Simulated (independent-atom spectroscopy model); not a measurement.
Photoelectron survey of Ho₂VFeO₆

Material: Ho₂VFeO₆, density 7.885 g/cm³ (from a DFT-relaxed cell). Peak areas are calculated for a homogeneous solid (computed cross sections, dipole angular factors, TPP-2M paths, tabulated binding energies of the elements, no chemical shifts). The TPP-2M gap parameter is set to 0, which shortens the paths if the solid is an insulator. Listed are full shells bound by more than 14 eV, with kinetic energy above 150 eV and area above 1 % of the strongest (a doublet is listed only if both partners pass the cuts on binding and kinetic energy, and then whole if its stronger partner passes 1 %); Auger lines and the 2s levels of N, O and F are left out, and shallow levels are bands in real solids.

Conditions: photon energy 1486.7 eV, 54.7° between source and analyser.

| binding energy (eV) | assignment | relative intensity |
| --- | --- | --- |
| 24.1 | Ho 5p3/2 | 5.1 |
| 30.8 | Ho 5p1/2 | 2.5 |
| 37.2 | V 3p | 4.4 |
| 49.3 | Ho 5s | 2.6 |
| 52.7 | Fe 3p | 7.3 |
| 66.3 | V 3s | 2.4 |
| 91.3 | Fe 3s | 3.2 |
| 160.0 | Ho 4d | 100.0 |
| 308.2 | Ho 4p3/2 | 32.9 |
| 343.5 | Ho 4p1/2 | 14.4 |
| 432.4 | Ho 4s | 11.6 |
| 512.1 | V 2p3/2 | 20.6 |
| 519.8 | V 2p1/2 | 10.6 |
| 532.0 | O 1s | 57.1 |
| 626.7 | V 2s | 10.9 |
| 706.8 | Fe 2p3/2 | 29.5 |
| 719.9 | Fe 2p1/2 | 15.1 |
| 844.6 | Fe 2s | 11.2 |
